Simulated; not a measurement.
Be$_{12}$Mo in space group I4/mmm (No. 139; Mo on 2a, Be on 8f, Be on 8i, Be on 8j) at seven volumes, DFT-PBEsol with PAW potentials, shape and atoms relaxed at each. One row is withheld.

| V (Å³/atom) | P (GPa) |
|---|---|
| 7.548 | 15.99 |
| 7.797 | 9.91 |
| 8.046 | ? |
| 8.295 | 0.00 |
| 8.544 | -4.04 |
| 8.792 | -7.54 |
| 9.041 | -10.61 |

Q: Fit the shown pressures and predict the withheld one.

A: Third-order Birch–Murnaghan: P = (3/2)B₀(x^(7/2) − x^(5/2))[1 + (3/4)(B′ − 4)(x − 1)] with x = (V₀/V)^(2/3). Least squares on the six rows gives V₀ = 8.295 Å³/atom, B₀ = 143.6 GPa, B′ = 3.54. At V = 8.046, x = 1.0205 and P = 4.62 GPa. The run itself gave 4.62 GPa.

The starting cell was typed in or built on a structure type. MoBe$_{12}$ is a known compound with this ThMn$_{12}$-type structure. The PBEsol relaxation kept the symmetry of its start; whether a distortion lowers the energy is not shown. No spin polarisation was allowed.

Potentials: the earlier of the program's two PAW sets. The files were generated under PBE; for other functionals the program regenerates the frozen cores, and for LDA and PBEsol the local potential too.
